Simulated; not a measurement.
## A decomposition energy, worked out: TiSiTe4

These are results of an electronic-structure code, DFT PBE, scalar-relativistic, plane waves, PAW, not measurements. Settings: cutoff 420 eV, Γ-centred meshes spaced at most about 0.3 Å⁻¹, and about 0.25 Å⁻¹ or finer for metals (2π included), Gaussian smearing. No spin polarisation.

The zero of energy is the elements' standard structures at the same level; no fitted shifts are applied.

These are static total energies at zero pressure. Weakly bound directions are ill-defined at this level, which has no dispersion term (TiSiTe4 Cmmm, TiTe2 P-3m1). These runs have no spin–orbit coupling, which can matter for Te. The reference form of Te is held partly by dispersion forces, which this level lacks.

A trial structure of TiSiTe4 (reached from: GdDyC4 type (Cmmm); relaxed: space group Cmmm (No. 65), a = 5.098 Å, b = 11.522 Å, c = 5.176 Å) has a formation energy of 0.088 eV/atom. At its composition the lowest mixture among the elements and 16 reference phases computed alike (others may be missing) consists of these:

| phase | source | ΔE_f (eV/atom) |
| --- | --- | --- |
| Si (solid) | element | -0.001 |
| Te (solid) | element | 0.000 |
| TiTe2 (P-3m1) | Materials Project | -0.702 |

The lowest database cell of Si (-0.001) lies slightly below the reference, hence the non-zero entry.

Question: Write the balanced decomposition and find its energy per atom, per formula unit and per mole of formula units.

Answer: Balancing Ti, Si and Te gives TiSiTe4 → Si + 2 Te + TiTe2. The left side holds 6 atoms, and the products take 1/6 (Si), 2/6 (Te) and 3/6 (TiTe2) of them. The mixture therefore lies at 1/6 × (-0.001) + 2/6 × (0.000) + 3/6 × (-0.702) = -0.351 eV/atom. The reaction energy is -0.351 − (0.088) = -0.439 eV/atom. Times 6 atoms that is -2.634 eV per TiSiTe4, and times 96.485 it is -254 kJ per mole of TiSiTe4. Decomposition is downhill, so the trial structure is unstable against this mixture.
